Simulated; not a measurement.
SiO$_{2}$: computed property card

SiO2:
```
SiO2
1.0
    2.82133     0.00000     0.00000
    0.00000     2.82133     0.00000
    0.00000     0.00000     8.60539
Si O
2 4
Direct
  0.00000   0.00000   0.00000
  0.50000   0.50000   0.50000
  0.00000   0.50000   0.09925
  0.00000   0.50000   0.59925
  0.50000   0.00000   0.40075
  0.50000   0.00000   0.90075
```

Space group P4_2/nmc (No. 137); conventional cell a = b = 2.8213 Å, c = 8.6054 Å, α = β = γ = 90.00°.

Method: the unnamed program at the PBEsol level (PAW). Geometry: relaxed at this level of theory. Other levels are named where they apply.

Cell and energy:

* **Volume per atom**: 11.42 Å³
* **Density**: 2.91 g/cm³
* **Formation energy from the elements (no fitted shifts)**: -2.58 eV/atom

Electronic structure:

* **Band gap**: 5.04 eV (indirect)
* **Valence-band maximum**: on the M–Γ line, 48 % of the way from M
* **Conduction-band minimum**: at Γ
* **Smallest direct gap on the standard path**: 5.35 eV
* **Electron effective mass**: 0.41, 0.41, 0.68 mₑ (principal values)
* **HSE06 gap on the PBEsol cell**: 7.04 eV

Mechanics:

- Elastic constants (relaxed ions, GPa) = C11 = 378, C12 = -31.2, C13 = 13.5, C33 = 10.9, C44 = 8.8, C66 = 44.3
- Mechanical stability = stable (all eigenvalues of C positive)

Dielectric response:

* **Electronic dielectric constant ε∞ (DFPT)**: 2.89 (xx = yy), 2.35 (zz)
* **Static dielectric constant ε0 (ions relaxed, cell fixed)**: 6.26 (xx = yy), 2.89 (zz)
* **Born charges (a third of the trace)**: Si +3.13, O -1.56 e

Phonons:

- Highest zone-centre frequency (without LO–TO term) = 914 cm^-1
- Zone-centre stability = no imaginary mode at Γ
- Dynamical stability on the path = stable (no imaginary branch)
- Zero-point energy = 102.4 meV/atom
- Vibrational entropy at 300 K = 12.5 J/(K·mol of atoms)

A made-up cell: these elements were put on the sites of a structure type; neither database checked (COD, Materials Project) lists it. It is not the phase usual at ambient conditions (space group No. 92, 152, 154). The PBEsol relaxation kept the symmetry of its start. The references are the lowest solids computed at this level, not always the standard phases (solids in place of the gases).

Potentials: the earlier of the program's two PAW sets. The files were generated under PBE; for other functionals the program regenerates the frozen cores, and for LDA and PBEsol the local potential too.
